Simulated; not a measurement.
A run. Input:

Input:
```yaml
crystal:
  lattice:
    - [0.0, 2.0740079915, 2.0740079915]
    - [2.0740079915, 0.0, 2.0740079915]
    - [2.0740079915, 2.0740079915, 0.0]
  atoms:
    - { symbol: Ag, position: [0.0, 0.0, 0.0] }
kpoints:
  mp_grid: { grid: [17, 17, 17] }
  band_path:
    path:
      - [[0.0, 0.0, 0.0], [0.5, 0.0, 0.5], [0.625, 0.25, 0.625]]  # Γ-X-U
      - [[0.375, 0.375, 0.75], [0.0, 0.0, 0.0], [0.5, 0.5, 0.5], [0.5, 0.25, 0.75], [0.5, 0.0, 0.5]]  # K-Γ-L-W-X
    npoints: 18
basis: { xc_grid: 2 }
hamiltonian:
  xc: pbe
  pseudopotentials: { kind: paw }
scf:
  n_extra_bands: 8
  convergence: { dr2_threshold: 0.0000000001 }
  occupations: { method: gaussian, width: 0.1 }
checkpoint: { write: metal.run }
output:
  forces: true
  stress: true
  eigenvalues: true
  cutoff_correction: 700 eV
  dos:
    e_range: [-15.0, 12.0]
    de: 0.05
    nscf_kmesh: { grid: [26, 26, 26] }
    projected: { site_lists: { cell: [Ag] } }
```

Output (shortened):

```
Pseudopotential: Ag, paw, valence charge 19
Functional definition: PBE
Crystal: 1 atoms, lattice volume = 17.843 Å³
Basis set: ecut = 420 eV, 339 PW (Γ), exchange–correlation on 40×40×40 points (8 copies of the dense FFT grid, shifted against one another)
Bands: 18, of which v1, the nominal top of the filled ones, is band 10 counted from 1 (9 counted from 0)
Symmetry: 48 space group operations
Space group: Fm-3m (ITA 225), of the structure as read, at distance tolerance 2.6e-5 Å
k-points: 165 of 4913
SCF iter   1: F=—  HF=-7590.550526 eV  |F-HF|=—  |Δ(HF+E_count)|=         —  Δρ=7.63e-4  dr2=1.53e-5  ethr=1.77e-3  ⟨swp⟩=4.7  Hψ=13852  notcnv=0  defer=90
preconditioner: auto → none
SCF iter   2: F=—  HF=-7590.550584 eV  |F-HF|=—  |Δ(HF+E_count)|=   5.79e-5  Δρ=5.48e-4  dr2=2.26e-5  ethr=8.08e-8  ⟨swp⟩=2.0  Hψ=5879  notcnv=0  defer=155
SCF iter   3: F=—  HF=-7590.550608 eV  |F-HF|=—  |Δ(HF+E_count)|=   2.49e-5  Δρ=2.57e-4  dr2=2.10e-6  ethr=8.08e-8  ⟨swp⟩=2.0  Hψ=3348  notcnv=0  defer=155
SCF iter   4: F=—  HF=-7590.550616 eV  |F-HF|=—  |Δ(HF+E_count)|=   8.06e-6  Δρ=1.44e-4  dr2=1.90e-6  ethr=1.10e-8  ⟨swp⟩=2.0  Hψ=3166  notcnv=0  defer=155
SCF iter   5: F=—  HF=-7590.550619 eV  |F-HF|=—  |Δ(HF+E_count)|=   2.27e-6  Δρ=8.26e-5  dr2=1.16e-6  ethr=9.98e-9  ⟨swp⟩=2.0  Hψ=2960  notcnv=0  defer=155
SCF iter   6: F=—  HF=-7590.550619 eV  |F-HF|=—  |Δ(HF+E_count)|=   2.22e-7  Δρ=9.01e-6  dr2=1.40e-8  ethr=6.10e-9  ⟨swp⟩=2.4  Hψ=3332  notcnv=0  defer=155
SCF iter   7: F=-7590.550619 eV  HF=-7590.550619 eV  |F-HF|=5.46e-12  |Δ(HF+E_count)|=   2.77e-9  Δρ=1.74e-7  dr2=1.87e-12  ethr=1.00e-12  ⟨swp⟩=7.2  Hψ=14051  notcnv=0
SCF 1 converged in 7 iterations: F = -7590.550619 eV  dr2 = 1.87e-12
NSCF: frozen V_eff on 110 k-points
NSCF: frozen V_eff on 511 k-points
SCF converged after 7 iterations
Free energy (F): -7590.550619 eV
Harris-Foulkes:  -7590.550619 eV  (|F-HF|=5.46e-12)
Internal energy: -7590.548541 eV  (E = F + TS)
E sigma→0 (E₀):  -7590.549580 eV
Entropy (-TS):   -0.002077 eV (-2.077 meV/atom)
Estimated correction to a cutoff of 700 eV: -0.001875 eV
Fermi energy:    16.446299 eV
--- Per-component energies (eV) ---
  E_band       = -250.784188
  E_kinetic    = 526.970565
  E_local      = -2264.337618  (includes V_loc(G=0)·N_el)
  E_nonlocal   = 80.034897
  E_hartree    = 1026.377792
  E_xc         = -184.723420
  E_vxc        = -234.697659  (∫ρ·V_xc dr)
  E_paw        = -3902.008454  (= ΣΔE_a)
  E_vpaw       = -411.510347  (= ΣTr[D̂ρ^β])
  E_aug_tail   = 0.000328  (compensation charges beyond the density's cutoff)
  E_ewald      = -2872.862632
  E_smearing   = -0.002077  (= −TS)
  E_closure    = 0.000000  (closes the sum)
  Σ components = -7590.550619   (vs F -7590.550619, Δ=0.00e0)
  [band-id]    e_kinetic+e_local+e_nonlocal+2·e_hartree+e_vxc+e_vpaw+e_augmentation_tail = -250.784249   (vs E_band -250.784188, Δ=-6.09e-5)
--- Forces (eV/Å), atoms counted from 1 ---
  atom   1  Ag     0.00000000     0.00000000     0.00000000
  max |Σ_I F_I| component: 0.0 eV/Å
--- Stress (GPa, compression-positive) ---
       -0.013651       0.000000       0.000000
        0.000000      -0.013651       0.000000
        0.000000       0.000000      -0.013651
  P = ⅓ Tr σ = -0.0137 GPa (-0.137 kbar)
--- Band table (eV; the first three rows and the last of 165) ---
  k-point 0: bands = ["-75.4938", "-38.8990", "-38.8990", "-38.8990", "8.9031", "11.7296", "11.7296", "11.7296", "12.6875", "12.6875", "32.1482", "35.4699", "35.4699", "35.4699", "40.2934", "40.9393", "40.9393", "40.9393"]
  k-point 1: bands = ["-75.4933", "-38.9037", "-38.8997", "-38.8997", "9.0078", "11.7067", "11.7578", "11.7578", "12.6769", "12.6769", "32.1546", "34.5711", "35.5023", "35.5023", "40.1774", "40.8326", "40.8326", "41.5436"]
  k-point 2: bands = ["-75.4920", "-38.9169", "-38.9017", "-38.9017", "9.3090", "11.6559", "11.8294", "11.8294", "12.6579", "12.6579", "31.7097", "33.2447", "35.5724", "35.5724", "39.2669", "40.4467", "40.4467", "43.5607"]
  k-point 164: bands = ["-75.4757", "-38.9948", "-38.9865", "-38.9514", "10.9248", "11.3596", "11.6056", "12.7105", "13.5953", "21.2666", "22.5487", "23.3622", "24.5736", "37.9715", "38.4490", "40.4437", "43.7927", "48.3996"]
```

Cost: very roughly 19 core-seconds on shared cores.

The cell was relaxed with PBE under the symmetry of its start. The run is not spin-polarised. Scalar-relativistic: spin–orbit coupling is off unless named, which matters more the heavier the elements.

Potentials: the later of the program's two PAW sets.

The program is a plane-wave DFT code.
